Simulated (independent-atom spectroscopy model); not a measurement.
Simulated: specular X-ray reflectivity by Parratt recursion with Névot-Croce roughness and Henke factors; no beam divergence or background; θ is the grazing angle of incidence, not 2θ. Photon energy 8047.8 eV (λ = 1.5406 Å).

Problem. A film of Ga₂O₃ lies on SiO₂ (density 2.2 g/cm³, roughness 0.31 nm). What thickness, density and surface roughness give this curve?

| θ (°) | log₁₀ R |
| --- | --- |
| 0.1 | -0.01 |
| 0.15 | -0.01 |
| 0.2 | -0.02 |
| 0.25 | -0.10 |
| 0.3 | -0.25 |
| 0.35 | -0.50 |
| 0.4 | -0.91 |
| 0.45 | -1.54 |
| 0.5 | -2.48 |
| 0.55 | -2.46 |
| 0.6 | -2.14 |
| 0.65 | -2.09 |
| 0.7 | -2.20 |
| 0.75 | -2.46 |
| 0.8 | -2.89 |
| 0.85 | -3.59 |
| 0.9 | -3.77 |
| 0.95 | -3.30 |
| 1 | -3.10 |
| 1.05 | -3.08 |
| 1.1 | -3.20 |
| 1.15 | -3.46 |
| 1.2 | -3.93 |
| 1.25 | -4.78 |
| 1.3 | -4.58 |
| 1.35 | -4.06 |
| 1.4 | -3.86 |
| 1.45 | -3.83 |
| 1.5 | -3.95 |
| 1.55 | -4.20 |
| 1.6 | -4.69 |
| 1.65 | -5.84 |
| 1.7 | -5.37 |
| 1.75 | -4.75 |
| 1.8 | -4.53 |
| 1.85 | -4.49 |
| 1.9 | -4.59 |
| 1.95 | -4.83 |
| 2 | -5.30 |
| 2.05 | -6.43 |

Solution. The curve was made with thickness 10.8 nm, density 5.3 g/cm³ and roughness 0.52 nm. In a fit the fringe spacing fixes the thickness, the fringe contrast, and the critical angle where the film's is the higher one, the density, and the decay at high angle the roughness. Three successive clear minima on this grid, from 0.9° to 1.65°, give λ/(2Δsin θ) ≈ 12 nm without a refraction correction.
